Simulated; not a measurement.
ZnF2:
```xyz
6
Lattice="4.7172 0.0000 0.0000 0.0000 4.7172 0.0000 0.0000 0.0000 3.1286" Properties=species:S:1:pos:R:3 pbc="T T T"
Zn     0.0000     0.0000     0.0000
Zn     2.3586     2.3586     1.5643
F      1.4332     1.4332     0.0000
F      0.9253     3.7918     1.5643
F      3.2839     3.2839     0.0000
F      3.7918     0.9253     1.5643
```

Cartesian axes are those of the cell as given.

Problem. Give the high-frequency dielectric tensor and the Born effective charge tensors of the independent atoms from DFPT, plane-wave PAW PBEsol.

Solution. 
ε∞:
```
2.57  0.00  0.00
0.00  2.57  0.00
0.00  0.00  2.68
```
Z* of atom 1 (Zn), rows: field, columns: displacement, in e:
```
2.24  0.16  0.00
0.16  2.24  0.00
0.00  0.00  2.43
```
Z* of atom 3 (F), rows: field, columns: displacement, in e:
```
-1.12  -0.43   0.00
-0.43  -1.12   0.00
 0.00   0.00  -1.22
```

Space group P4_2/mnm (rutile). Symmetry was held in the PBEsol relaxation.

Potentials: the later of the program's two PAW sets.
